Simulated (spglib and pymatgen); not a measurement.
Space group Fd-3m, origin choice 1 (No. 227); a = 7.6385 Å, b = 7.6385 Å, c = 7.6385 Å, α = 90.00°, β = 90.00°, γ = 90.00°

```
atom  site  symmetry       x       y       z
----  ----  --------  ------  ------  ------
Zr      8b      -43m  0.5000  0.5000  0.5000
W      16c      .-3m  0.1250  0.1250  0.1250
```

**Question.** Decompose the zone-centre vibrations into irreducible representations and say which are IR or Raman active.

**Answer.** Point group m-3m, 6 atoms in the primitive cell, 18 modes. Γ = T2g + A2u + Eu + 3T1u + T2u. Acoustic: T1u. IR active: 2T1u. Raman active: T2g. Silent: A2u + Eu + T2u. (Labels as in phonopy's character tables, standard setting.)

**Question.** Which tensor components does the point group allow?

**Answer.** 
```
Quantity                                                                                Value
------------------------  -------------------------------------------------------------------
Point group                                                                              m-3m
Centre of inversion                                                                       yes
Chiral (Sohncke) group                                                                     no
Spontaneous polarisation                                                            forbidden
Dielectric tensor                                       1 independent; non-zero ε11, ε22, ε33
Piezoelectric tensor                                                                 all zero
Elastic tensor            3 independent; non-zero C11, C12, C13, C22, C23, C33, C44, C55, C66
```

(Cartesian frame: a along x, b in the xy plane; Voigt indices.)

Coordinates from mp-675 of the Materials Project (computed, not measured). Analysis: spglib and pymatgen, 0.01 Å.
